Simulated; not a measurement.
Relaxed-ion elastic tensor of ZrO2 in space group Pbca (No. 61; Zr on 8c, O on 8c, O on 8c) in GPa (Voigt order), DFT-PBEsol with PAW potentials; density 6.12 g/cm³, 11.14 Å³ per atom.

```
 357   129   134   0.0   0.0   0.0
 129   351   169   0.0   0.0   0.0
 134   169   422   0.0   0.0   0.0
 0.0   0.0   0.0   125   0.0   0.0
 0.0   0.0   0.0   0.0  96.7   0.0
 0.0   0.0   0.0   0.0   0.0  89.0
```

Is the crystal mechanically stable?

Yes: the smallest eigenvalue of C is 89.0 GPa.

Work out the Voigt, Reuss and Hill averages.

K_V = 221, K_R = 219, K_H = 220; G_V = 109, G_R = 106, G_H = 108 GPa.

Give Young's modulus, Poisson's ratio, Pugh's ratio and the universal anisotropy index.

E = 9KG/(3K + G) = 277 GPa; ν = 0.29; K/G = 2.05 (ductile by the Pugh limit of 1.75); A_U = 5G_V/G_R + K_V/K_R − 6 = 0.12.

Estimate the sound speeds and the Debye temperature.

v_l = √((K + 4G/3)/ρ) = 7700 m/s, v_t = √(G/ρ) = 4190 m/s, mean 4670 m/s; Θ = (h/k)(3n/4πV)^(1/3) v_m = 623 K.

How much does each axis shrink under pressure?

Linear compressibilities β_i = Σ_j S_ij (j = 1 to 3): x 1.8, y 1.6, z 1.1 per TPa.

The first step of the workflow began from a Materials Project structure, measured or hypothetical; the Crystallography Open Database copy checked does not list it. It is not the phase usual at ambient conditions (space group No. 14). The PBEsol relaxation kept the symmetry of its start; of distortions, only those at the zone centre were tested. The run is not spin-polarised.

Potentials: the earlier of the program's two PAW sets. The files were generated under PBE; for other functionals the program regenerates the frozen cores, and for LDA and PBEsol the local potential too.
